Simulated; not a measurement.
# DyAgB₄F₁₆ under compression: one row to predict

It was reached by relaxing an invented guess, and it needn't be the stable form of this composition.

The calculation used DFT PBE, scalar-relativistic, plane waves, PAW, and for the lanthanide a 4f-in-core norm-conserving potential. Plane waves to 630 eV, a 4×4×4 mesh through Γ for the 22-atom cell and 0.02 eV Gaussian smearing; no spin polarisation.

```
CELL_PARAMETERS angstrom
5.40673 0.00000 0.00000
0.00332 6.88568 0.00000
0.45482 1.39517 9.40099
ATOMIC_POSITIONS crystal
Dy 0.51876 0.02601 0.47270
Ag 0.00334 0.96545 0.98680
B 0.98036 0.21316 0.32146
B 0.55217 0.22849 0.80016
B 0.47398 0.81387 0.22278
B 0.99488 0.73873 0.66198
F 0.19569 0.23871 0.40012
F 0.91762 0.00599 0.35036
F 0.01495 0.27844 0.18119
F 0.77036 0.30014 0.38694
F 0.47823 0.41252 0.81513
F 0.80772 0.19836 0.81153
F 0.42117 0.07882 0.88957
F 0.49976 0.19637 0.64894
F 0.25564 0.75549 0.17357
F 0.46753 0.02609 0.22951
F 0.49291 0.73801 0.37387
F 0.68141 0.76736 0.14591
F 0.00495 0.57372 0.60172
F 0.19797 0.87532 0.59835
F 0.00421 0.71931 0.80673
F 0.76638 0.84964 0.62067
```

The cell was set to several volumes, with shape and atoms relaxed at each where symmetry leaves them free. Pressure is positive in compression, and energies count from the lowest row.

```
row  V (Å³/atom)  P (GPa)  ΔE (meV/atom)  gap on mesh (eV)
  1       14.000     0.91            3.9              4.21
  2       14.477        ?              ?                 ?
  3       14.954     0.27            0.6              4.18
  4       15.431     0.10            0.1              4.17
  5       15.909     0.00            0.0              4.16
  6       16.386    -0.06            0.1              4.14
  7       16.863    -0.08            0.3              4.14
  8       17.499    -0.11            0.7              4.15
```

Question: Find B = −V·ΔP/ΔV from rows 4 and 6 and from rows 1 and 3, and from the two its slope B′ and its value B0 at zero pressure.

Answer: Rows 4 and 6 give −(15.431 + 16.386)/2 × (-0.06 − (0.10))/(16.386 − 15.431) = 2.7 GPa at a mean pressure of 0.02 GPa. Rows 1 and 3 give −(14.000 + 14.954)/2 × (0.27 − (0.91))/(14.954 − 14.000) = 9.7 GPa at a mean pressure of 0.59 GPa. So B′ = (9.7 − 2.7)/(0.59 − (0.02)) = 12.28 and B0 = 2.7 − 12.28 × (0.02) = 2.5 GPa. A third-order Birch–Murnaghan fit to all the energies gives B0 = 2.8 GPa and B′ = 18.6.

Question: Estimate the pressure and energy of row 2.

Answer: From row 5, V0 = 15.909 × (1 + (0.00)/2.5) = 15.909 Å³/atom. Murnaghan's form P = (B0/B′)·[(V0/V)^B′ − 1] gives (2.5/12.28) × [(15.909/14.477)^12.28 − 1] = 0.44 GPa; the computed pressure is 0.53 GPa, so the estimate is off by -0.09 GPa. The work of compression from row 3, with the mean of the two pressures, gives ΔE = 0.6 + (0.44 + 0.27)/2 × (14.954 − 14.477)/160.2 × 1000 = 1.7 meV/atom (1 eV/Å³ = 160.2 GPa); the computed value is 1.8 meV/atom.

Question: Fit the gap against pressure through the other rows and estimate it at the computed pressure of row 2.

Answer: Over the 7 rows the mean pressure is 0.1471 GPa and the mean gap is 4.164 eV. The sums of products of deviations are S_xx = 0.7815 and S_xy = 0.05139, so the slope is 0.05139/0.7815 = 0.06576 (r = 0.95, rms misfit 0.01 eV). At 0.53 GPa the line gives 4.164 + (0.06576) × (0.53 − 0.1471) = 4.19 eV. The computed value is 4.19 eV, so the line is off by 0.00 eV, no more than the largest miss among the fitted rows (0.01 eV). 

Weakly bound directions are ill-defined at this level, which has no dispersion term. Kohn–Sham gaps at this level usually fall short of measured ones. All volumes keep the k mesh of the relaxed cell. A later test with randomly moved atoms came back to the same energy, though modes that don't fit the test's cell weren't probed.

The lanthanide is trivalent by construction, without f bands, f moments or other valences.

Time and hardware: 9 of the runs behind this (inputs of 22 atoms; 1 unconverged or failed) lasted 4.1 to 56 min of wall time each (median 7.7 min), on 1 to 5 threads of Intel Xeon 6975P-C (Granite Rapids). Among them: PBE fixed-volume relaxation (7 runs), 4.1 to 14 min each on 5 threads; PBE cell relaxation, 56 min on one thread. Launch command of the longest: `dft run input.yaml --threads 1 --pin off --max-ram 2816MiB --backend cpu --events-out ev --progress --plain --runs-dir out`. This isn't a like-for-like benchmark. The hosts were shared, so the times are rough. The program was a development build.
